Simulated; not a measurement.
Here is an unrelaxed guess for Ta2N2O.

```xyz
10
Lattice="3.6593 0.0000 0.0000 0.0000 3.6593 0.0000 0.0000 0.0000 8.3081" Properties=species:S:1:pos:R:3 pbc="T T T"
Ta    0.0000    0.0000    4.1540
Ta    1.8297    1.8297    4.1540
Ta    0.0000    1.8297    7.1919
Ta    1.8297    0.0000    1.1161
N     0.0000    0.0000    0.0000
N     1.8297    1.8297    0.0000
N     0.0000    1.8297    5.1183
N     1.8297    0.0000    3.1898
O     0.0000    1.8297    2.1125
O     1.8297    0.0000    6.1956
```

Theory: DFT PBE, scalar-relativistic, plane waves, PAW. Cutoff 420 eV; k points 6×6×2 on the computed 10-atom cell (Γ-centred); Gaussian smearing, width 0.10 eV; no spin polarisation.

Energies over the elements count from the elements' standard structures at the same level (N₂, O₂ as molecules), with no fitted energy shifts.

Question: How far from equilibrium is it?

Answer: The pressure is 5.3 GPa (the mean over three directions, positive in compression), the largest force is 2.36 eV/Å, and the energy is −0.72 eV/atom against the elements. The shortest distance is 2.07 Å.

Question: How much does it gain on relaxing, and where does it end?

Answer: Relaxing gains about 0.50 eV/atom (the start's value is from the coarse mesh, so the gain is rough) in 17 ionic steps and ends at −1.22 eV/atom on the finer mesh. The symmetry stays P4/nmm (No. 129). The volume per atom grows by 3.5 %, from 11.1 to 11.5 Å³. The shortest distance goes from 2.07 Å (Ta–N) to 1.93 Å (Ta–N). The ratio c/a of the conventional cell changes by a factor of 0.86. Conventional cell: a = 3.887 Å, c = 7.619 Å. Around Ta on a site of symmetry -4m2 lie 4 N at 2.24 Å, 4 O at 2.29 Å and 4 Ta at 2.75 Å; N on a site of symmetry -4m2 has 4 Ta at 2.09 Å; O is surrounded by 4 Ta at 2.29 Å, 1 N at 2.33 Å and 4 N at 2.75 Å; 2 more sites not described.

The last run used a 10×10×6 mesh (in the run's order of axes) for its 10-atom cell and Gaussian smearing of 0.10 eV. Spin–orbit coupling, which can matter for Ta, is left out. The relaxation can't lower the symmetry of the start. Symmetry constrained the relaxation, so the result can be a saddle point. Another cell of Ta2N2O relaxed alike, in P-3m1, lies 66 meV/atom lower, so this cell isn't the stable form at this level.

Wall times, where recorded: PBE single point (3 runs, 10 atoms), 8.2 to 37 s each; PBE cell relaxation (3 runs, 5 to 10 atoms), 93 s to 3.8 min each. They ran on one thread of Arm Neoverse V2. Launch command: `dft run input.yaml --threads 1 --pin off --max-ram 2560MiB --backend cpu --events-out ev --progress --plain --runs-dir out`. Each time covers all that its run computed. The hosts were shared, and the program was a development build.
